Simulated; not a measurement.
Theory: DFT PBE, scalar-relativistic, plane waves, PAW. Settings: cutoff 420 eV, Γ-centred meshes spaced at most about 0.3 Å⁻¹ (2π included), Gaussian smearing. No spin polarisation.

The zero of energy is the elements' standard structures at the same level; no fitted shifts are applied.

These are static total energies at zero pressure. Kohn–Sham gaps at this level usually fall short of measured ones. The reference form of As is held partly by dispersion forces, which this level lacks.

The competitors are the elements and 2 reference phases of this chemical system (from databases or known types: B6As, BAs), relaxed at the same level; other known phases may be missing.

Problem. Suggest a crystal containing B and As that lies within 0.1 eV/atom of the hull of database phases or under it, with a gap near 1.2 eV.

Solution. BAs, space group R3m (No. 160), at -0.024 eV/atom against the elements, with a gap of 1.23 eV on its mesh. Around B on its first site lie 4 As at 2.08 Å; B on its second site has 4 As at 2.08 Å; B on its third site is surrounded by 4 As at 2.08–2.10 Å; As on its first site is surrounded by 4 B at 2.08–2.10 Å; 4 more sites not described.

```cif
data_structure
_symmetry_space_group_name_H-M 'R3m:H'
_symmetry_Int_Tables_number 160
_cell_length_a 3.3918
_cell_length_b 3.3918
_cell_length_c 33.4564
_cell_angle_alpha 90.000
_cell_angle_beta 90.000
_cell_angle_gamma 120.000
_cell_volume 333.33
loop_
_atom_site_label
_atom_site_type_symbol
_atom_site_symmetry_multiplicity
_atom_site_Wyckoff_symbol
_atom_site_fract_x
_atom_site_fract_y
_atom_site_fract_z
_atom_site_occupancy
B1 B 3 a 0.00000 0.00000 0.17706 1
B2 B 3 a 0.66667 0.33333 0.09414 1
B3 B 3 a 0.33333 0.66667 0.01049 1
B4 B 3 a 0.33333 0.66667 0.26008 1
As1 As 3 a 0.33333 0.66667 0.07320 1
As2 As 3 a 0.33333 0.66667 0.32285 1
As3 As 3 a 0.00000 0.00000 0.23924 1
As4 As 3 a 0.66667 0.33333 0.15628 1
```

The lowest competing mixture:

```json
{"phase": "As", "space group": "-", "source": "element", "share of atoms": "0.4167", "ΔE_f (eV/atom)": "-0.0005"}
{"phase": "B6As", "space group": "R-3m (No. 166)", "source": "Materials Project", "share of atoms": "0.5833", "ΔE_f (eV/atom)": "-0.174"}
```

The lowest database cell of As (-0.0005) lies slightly below the reference, hence the non-zero entry.

The candidate lies 78 meV/atom above it (77 meV/atom from unrounded values). The candidate matches no cell in the subsets of the Crystallography Open Database and the Materials Project at hand. It is metastable at best. Whether it is a true minimum wasn't tested by phonons. The Crystallography Open Database lists this formula in another space group (No. 216). The answer needn't be unique; the calculation gave this one.
